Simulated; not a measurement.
An acoustic mirror alternates quarter-wave layers of high and low impedance; the larger the ratio, the fewer layers.

The reference row is α-quartz SiO2. Each row is paired with the reference. Frequency 5 GHz, 2 pairs, polycrystalline averages.

Computed with a plane-wave PAW program. density: r²SCAN, relaxed cell; longitudinal speed: r²SCAN, elastic tensor, Hill average.

Runs started from generated or typed cells of the structure named: fcc Al; FeCo; ZnS; TaC. No claim is made that these are known or stable phases: MgZn2O3 (P-3m1, hP6). Magnetic states: FeCo ferromagnetic, the lowest of the collinear orders tried. Functionals of the SCAN family are commonly reported to give itinerant 3d magnets too large moments and volumes. Spin–orbit coupling is left out unless named.

Definitions used: Z = ρ v_l; layer = v_l/4f; ratio = larger Z over smaller Z; isolation ≈ 20 × 2 × log₁₀(ratio), up to a constant set by the substrate.

| crystal | density (g/cm³) | v_l (km/s) | impedance (MRayl) | quarter wave (nm) | impedance ratio | isolation (dB) |
|---|---|---|---|---|---|---|
| MgZn2O3 (P-3m1, hP6) | 5.87 | 7.13 | ? | ? | ? | ? |
| RbAu (CsCl type) | 6.82 | 2.03 | 13.84 | 102 | 1.158 | 3 |
| fcc Al | 2.82 | 7.26 | 20.47 | 363 | 1.278 | 4 |
| FeCo (CsCl type) | 8.33 | 6.55 | 54.56 | 328 | 3.406 | 21 |
| AuAl2 (Fm-3m) | 7.68 | 4.81 | 36.94 | 241 | 2.306 | 15 |
| α-quartz SiO2, reference | 2.64 | 6.07 | 16.02 | 304 | 1.000 | 0 |
| ZnS (wurtzite) | 4.13 | 5.51 | ? | ? | ? | ? |
| TaC (rock salt) | 14.43 | 6.71 | ? | ? | ? | ? |

**Question.** What belongs in the gaps?

**Answer.** 
- ZnS: Z = 4.13 × 5.51 = 22.76 MRayl; quarter wave: 5.51 km/s/(4 × 5 GHz) = 276 nm; impedance ratio: larger of 22.76/16.02 and its inverse = 1.421; isolation: 20 × 2 × log₁₀(1.421) = 6 dB.
- TaC: Z = 14.43 × 6.71 = 96.83 MRayl; quarter wave: 6.71 km/s/(4 × 5 GHz) = 336 nm; impedance ratio: larger of 96.83/16.02 and its inverse = 6.044; isolation: 20 × 2 × log₁₀(6.044) = 31 dB.
- MgZn2O3 (P-3m1, hP6): Z = 5.87 × 7.13 = 41.85 MRayl; quarter wave: 7.13 km/s/(4 × 5 GHz) = 357 nm; impedance ratio: larger of 41.85/16.02 and its inverse = 2.612; isolation: 20 × 2 × log₁₀(2.612) = 17 dB.

By impedance ratio (highest first): TaC (6.044 ± 0.19), FeCo (3.406 ± 0.11), MgZn2O3 (P-3m1, hP6) (2.612 ± 0.083), AuAl2 (2.306 ± 0.073), ZnS (1.421 ± 0.045), fcc Al (1.278 ± 0.040), RbAu (1.158 ± 0.037). The ± follows from allowances picked for this note (density 1 %, longitudinal speed 3 %), carried to first order and added in quadrature, each row's own inputs moving alone; ≈ joins neighbours closer than their two ± added in quadrature.

Sputtered films are textured or amorphous and softer than these crystals; shear waves need a mirror of their own. Where several phases of a formula are at hand, those over 0.1 eV/atom above the lowest were not drawn (by r²SCAN where it compared them, else by the largest value; a layered or molecular lowest phase counts only with a dispersion term); other phases could lie lower still. Rows are a sample by related chemistry or structure, familiar materials first, kept where one row at least reaches a ratio of 2.5. Limits of the draw: impedance over 8 MRayl; for moduli and speeds, an anisotropy index under 2.5, no layered crystals; no unfamiliar magnets, and cubic perovskites only if shown or known to be stable. As a rule kept out of such tables: 4f compounds, open-shell compounds run without a Hubbard term, cells found unstable in the tests at hand, cells close to a higher symmetry, and runs set to a pressure or over 12 % in volume from the crystal's fullest run.
